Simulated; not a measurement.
A starting guess for Sn:

```
CELL_PARAMETERS angstrom
      3.25008     0.00000     0.00000
     -1.62504     2.81465     0.00000
      0.00000     0.00000     3.02257
ATOMIC_POSITIONS crystal
  Sn 0.00000 0.00000 0.00000
```

Q: What pressure does DFT-PBEsol with PAW potentials find here?

A: -1.6 GPa.

Q: Cell and atoms are relaxed under the start's symmetry. What changes?

A: The volume shrinks by 3.0 % and the energy changes by -8 meV/atom; space group P6/mmm. Structure at the end of this first relaxation, on a coarse k-mesh:
```
CELL_PARAMETERS angstrom
      3.19690     0.00000     0.00000
     -1.59845     2.76860     0.00000
      0.00000     0.00000     3.02961
ATOMIC_POSITIONS crystal
  Sn 0.00000 0.00000 0.00000
```

The start of the workflow was typed in or built on a structure type; neither database checked (COD, Materials Project) lists it. It is not the phase usual at ambient conditions (space group No. 141). The cell was relaxed with PBEsol under the symmetry of its start; whether a distortion lowers the energy is not shown. Scalar-relativistic: spin–orbit coupling is off unless named, which matters more the heavier the elements.

Potentials: the later of the program's two PAW sets.
